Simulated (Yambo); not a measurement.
```
CELL_PARAMETERS angstrom
      0.00000     2.68612     2.68612
      2.68612     0.00000     2.68612
      2.68612     2.68612     0.00000
ATOMIC_POSITIONS crystal
  Si 0.00000 0.00000 0.00000
  Ge 0.25000 0.25000 0.25000
```

Workflow: PBE (stringent potentials; pw.x of Quantum ESPRESSO, ONCV potentials, scalar-relativistic), then G0W0 in Yambo (4×4×4 Γ-centred k mesh, bands 5 to 189 and a 15 Ry block in the screening, 189 bands in G with the Bruneval-Gonze terminator, plasmon pole fitted at 27.2 eV).

Q: Give the PBE and G0W0 gaps between the band edges found on this mesh, and say where the edges lie.

A: Edges: Γ → X. PBE: 0.43 eV; G0W0: 0.94 eV. Convergence of the G0W0 settings was not tested. Spin-orbit splittings are left out.

Geometry strained from the cell relaxed with PBEsol, atoms relaxed again.

The structure is a Materials Project entry; no match was found in the copy of COD used, and its stability was not checked.
